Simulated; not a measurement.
Si3N4 in space group Fd-3m (No. 227; Si on 16c, Si on 8b, N on 32e) under volume change, PBE (plane waves, PAW), atoms relaxed at each volume in a fixed cubic cell.

```json
[
 {"V (Å³/atom)": "7.680", "E − E(relaxed) (meV/atom)": "73.5", "P (GPa)": "33.59", "gap on the k-mesh (eV)": "3.72"},
 {"V (Å³/atom)": "7.933", "E − E(relaxed) (meV/atom)": "___", "P (GPa)": "___", "gap on the k-mesh (eV)": "___"},
 {"V (Å³/atom)": "8.186", "E − E(relaxed) (meV/atom)": "7.3", "P (GPa)": "9.52", "gap on the k-mesh (eV)": "3.46"},
 {"V (Å³/atom)": "8.439", "E − E(relaxed) (meV/atom)": "0.0", "P (GPa)": "0.00", "gap on the k-mesh (eV)": "3.34"},
 {"V (Å³/atom)": "8.693", "E − E(relaxed) (meV/atom)": "___", "P (GPa)": "___", "gap on the k-mesh (eV)": "___"},
 {"V (Å³/atom)": "8.946", "E − E(relaxed) (meV/atom)": "25.1", "P (GPa)": "-15.11", "gap on the k-mesh (eV)": "3.12"},
 {"V (Å³/atom)": "9.199", "E − E(relaxed) (meV/atom)": "53.8", "P (GPa)": "-21.05", "gap on the k-mesh (eV)": "3.01"}
]
```

Q: Fill in the missing entries.

A: 
- 7.933, E − E(relaxed) (meV/atom): 30.9
- 7.933, P (GPa): 20.62
- 7.933, gap on the k-mesh (eV): 3.59
- 8.693, E − E(relaxed) (meV/atom): 6.6
- 8.693, P (GPa): -8.15
- 8.693, gap on the k-mesh (eV): 3.23

Q: What does a third-order Birch–Murnaghan fit give for V₀, B₀ and B′?

A: V₀ = 8.44 Å³/atom, B₀ = 293 GPa, B′ = 4.2.

Q: How does the gap respond to pressure near equilibrium?

A: dE_g/d ln V ≈ -3.9 eV, so dE_g/dP = −(dE_g/d ln V)/B₀ ≈ 13 meV/GPa (for the gap sampled on this mesh).

The PBE relaxation kept the symmetry of its start.

Potentials: the later of the program's two PAW sets.
